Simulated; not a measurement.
A starting guess for Ti:

```yaml
crystal:
  lattice:
    - [1.58203, -2.36304, 0.00000]
    - [1.58203, 2.36304, 0.00000]
    - [0.00000, 0.00000, 4.64772]
  atoms:
    - { symbol: Ti, position: [0.72917, 0.27083, 0.75000] }
    - { symbol: Ti, position: [0.27083, 0.72917, 0.25000] }
```

**Question.** What pressure and largest force component does r²SCAN in a plane-wave PAW code find here?

**Answer.** -1.0 GPa and 0.41 eV/Å.

**Question.** Cell and atoms are relaxed under the start's symmetry. What changes?

**Answer.** The volume shrinks by 0.4 % and the energy changes by -107 meV/atom; space group P6_3/mmc (from Cmcm). Structure at the end of this first relaxation, on a 12×12×7 k-mesh:
```yaml
crystal:
  lattice:
    - [1.46854, -2.54264, 0.00000]
    - [1.46854, 2.54264, 0.00000]
    - [0.00000, 0.00000, 4.63659]
  atoms:
    - { symbol: Ti, position: [0.66671, 0.33329, 0.75000] }
    - { symbol: Ti, position: [0.33329, 0.66671, 0.25000] }
```

The r²SCAN relaxation kept the symmetry of its start. No spin polarisation was allowed.

Potentials: the earlier of the program's two PAW sets. The files were generated under PBE; for other functionals the program regenerates the frozen cores, and for LDA and PBEsol the local potential too.
